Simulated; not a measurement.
CuW:
```
CELL_PARAMETERS angstrom
      2.39440     0.00000     0.00000
      0.00000     4.52940     0.00000
      0.00000     0.00000    26.00000
ATOMIC_POSITIONS crystal
  Cu 0.00000 0.00000 0.50000
  W  0.50000 0.50000 0.50000
```
The layer is periodic in x and y and isolated along z.

Relaxed with r²SCAN+D4. Special points in fractions of this cell's reciprocal vectors: Γ (0.000, 0.000, 0.000); X (0.500, 0.000, 0.000); S (0.500, 0.500, 0.000); Y (0.000, 0.500, 0.000).

Problem. List the band energies nearest the Fermi level at these points for r²SCAN+D4 in a plane-wave PAW code.

Solution. In eV from the Fermi level; about four levels below and three above (degenerate sets whole), none deeper than 8.9 eV; points with the same levels are listed once.

```csv
k,below,above
Γ,-2.82 -2.53 -1.98 -0.60,0.31 0.57 2.07
X,-3.02 -2.65 -2.09 -1.56,1.59 1.82 3.10
S,-3.47 -2.17 -1.76 -0.57,1.79 1.87 2.15
Y,-2.29 -1.97 -1.68 -0.80,2.88 4.67 4.99
```

Space group Pmmm. The layer was typed in or built on a layer type; whether it exists free-standing was not checked. It is flat by the symmetry kept. The cell was relaxed with r²SCAN+D4 under the symmetry of its start; whether a distortion lowers the energy is not shown. No spin polarisation was allowed. The pairwise dispersion correction was not fitted to metals. Scalar-relativistic: spin–orbit coupling is off unless named, which matters more the heavier the elements.

Potentials: the later of the program's two PAW sets.
